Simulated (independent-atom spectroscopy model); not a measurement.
**X-ray reflectivity of SiC / Si₃N₄ / TaN / V / MgO**

Simulated: specular X-ray reflectivity by Parratt recursion with Névot-Croce roughness and Henke factors; no beam divergence or background; θ is the grazing angle of incidence, not 2θ. Photon energy 8047.8 eV; layers from the top.

```csv
layer,density (g/cm³),thickness (nm),roughness of its top (nm)
SiC,3.19,6.23,0.57
Si₃N₄,2.7,11.7,0.96
TaN,12.72,5.17,0.39
V,6.1,32.1,0.78
MgO,3.58,substrate,0.43
```

(θ (°), log₁₀ R): (0.070, 0.00), (0.090, -0.01), (0.110, -0.01), (0.130, -0.01), (0.150, -0.01), (0.170, -0.01), (0.190, -0.02), (0.210, -0.02), (0.230, -0.03), (0.250, -0.04), (0.270, -0.07), (0.290, -0.15), (0.310, -0.25), (0.330, -0.19), (0.350, -0.19), (0.370, -0.22), (0.390, -0.27), (0.410, -0.41), (0.430, -0.56), (0.450, -0.69), (0.470, -0.85), (0.490, -0.96), (0.510, -0.94), (0.530, -0.86), (0.550, -0.86), (0.570, -0.97), (0.590, -1.14), (0.610, -1.28), (0.630, -1.40), (0.650, -1.56), (0.670, -1.75), (0.690, -1.89), (0.710, -1.90), (0.730, -1.80), (0.750, -1.77), (0.770, -1.89), (0.790, -2.16), (0.810, -2.41), (0.830, -2.51), (0.850, -2.68), (0.870, -3.03), (0.890, -3.42), (0.910, -3.73), (0.930, -3.50), (0.950, -3.01), (0.970, -2.82), (0.990, -2.90), (1.010, -3.06), (1.030, -2.93), (1.050, -2.78)

The reflectivity stays below one half from 0.41° on. Away from its ends the grid shows 5 minima deeper than 0.02 in log₁₀ R, and log₁₀ R is -2.8 at 1.05°. Above the critical angle this step would barely resolve the fastest fringes.
